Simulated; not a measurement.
InHO2:
```cif
data_H2In2O4
_chemical_formula_sum 'In2 H2 O4'
_space_group_name_H-M_alt 'Pnnm'
_space_group_IT_number 58
_space_group_name_Hall '-P 2 2n'
_cell_length_a 4.51081
_cell_length_b 5.26519
_cell_length_c 3.28164
_cell_angle_alpha 90.000
_cell_angle_beta 90.000
_cell_angle_gamma 90.000
loop_
_atom_site_label
_atom_site_type_symbol
_atom_site_symmetry_multiplicity
_atom_site_Wyckoff_symbol
_atom_site_fract_x
_atom_site_fract_y
_atom_site_fract_z
_atom_site_occupancy
In1 In 2 a 0.00000 0.00000 0.00000 1
H1 H 2 c 0.00000 0.50000 0.00000 1
O1 O 4 g 0.21998 0.37011 0.00000 1
```

Relaxed at zero pressure with DFT-HSE06 with PAW potentials.

The volume is lowered by 6 % and shape and atoms relax at that volume. What pressure results, and how do the axes share the change?

12.6 GPa; a -1.9 %, b -2.0 %, c -2.2 %; the energy rises by 22 meV/atom.

The gap sampled on the k-mesh is 3.71 eV before. And after?

4.20 eV.

Give the new structure.


Space group Pnnm (No. 58); a = 4.4229 Å, b = 5.1596 Å, c = 3.2104 Å, α = 90.00°, β = 90.00°, γ = 90.00°

| atom | site | symmetry | x | y | z |
|---|---|---|---|---|---|
| In | 2a | ..2/m | 0.0000 | 0.0000 | 0.0000 |
| H | 2c | ..2/m | 0.0000 | 0.5000 | 0.0000 |
| O | 4g | ..m | 0.2202 | 0.3677 | 0.0000 |

The phase is kept; no other phase was compared at this pressure.

The workflow started from a Materials Project entry (that database holds measured and hypothetical structures alike); the Crystallography Open Database copy checked does not list it. COD files the formula under space group No. 31, so this cell is another polymorph or a model. Whether it is the stable phase at ambient conditions was not checked. Symmetry was held in the HSE06 relaxation; whether a distortion lowers the energy is not shown. Spin–orbit coupling is left out wherever it is not named.

Potentials: the later of the program's two PAW sets.
